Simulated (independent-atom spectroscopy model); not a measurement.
Simulated: angle-resolved photoelectron peak ratio of a uniform film on a substrate, with effective attenuation lengths from TPP-2M inelastic mean free paths (nominal band gaps) corrected for elastic scattering by the single-scattering albedo, Dirac-Hartree-Slater cross sections, magic-angle geometry in the dipole approximation. Angles are from the surface normal. Film CeO₂ (6.76 g/cm³) on GaN (6.15 g/cm³), photon energy 1486.7 eV, peaks Ce 3d5/2 (film) and Ga 2p3/2 (substrate).

Attenuation lengths: 0.977 nm for the film peak in the film, 0.688 nm for the substrate peak in the film and 0.707 nm in the substrate.

Q: The model is R = R∞·[1 − exp(−d/(L_f cos θ))]/exp(−d/(L_s cos θ)), with L_f and L_s the lengths of the film and substrate peaks in the film, and R∞ = 1.032 the ratio of the two bulk signals. How thick is the film?

| emission angle (°) | film/substrate ratio |
| --- | --- |
| 0 | 49.0 |
| 10 | 52.2 |
| 20 | 63.7 |
| 30 | 92.0 |
| 40 | 169 |
| 45 | 260 |

A: d = 2.7 nm. At normal emission 1 − exp(−d/L_f) = 0.937 and exp(−d/L_s) = 0.0197, which gives R ≈ 49.0.
